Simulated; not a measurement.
An elastic tensor (GPa, Voigt order, standard axes) from PBEsol (plane waves, PAW):

```tsv
	1	2	3	4	5	6
1	28.2	4.6	4.6	0.0	0.0	0.0
2	4.6	28.2	4.6	0.0	0.0	0.0
3	4.6	4.6	28.2	0.0	0.0	0.0
4	0.0	0.0	0.0	7.7	0.0	0.0
5	0.0	0.0	0.0	0.0	7.7	0.0
6	0.0	0.0	0.0	0.0	0.0	7.7
```

Question: Which compound is it?
(A) RbH, rock salt
(B) LuZn, CsCl type
(C) SnSb, rock salt
(D) BAs, zinc blende

Answer: A, RbH, rock salt

Space group Fm-3m (rock salt). The first step of the workflow began from a Materials Project structure, measured or hypothetical; the Crystallography Open Database files this formula in space group No. 225, but the cells were not matched. Its standing as an ambient phase is unchecked. The cell was relaxed with PBEsol under the symmetry of its start; whether a distortion lowers the energy is not shown.

Potentials: the later of the program's two PAW sets.
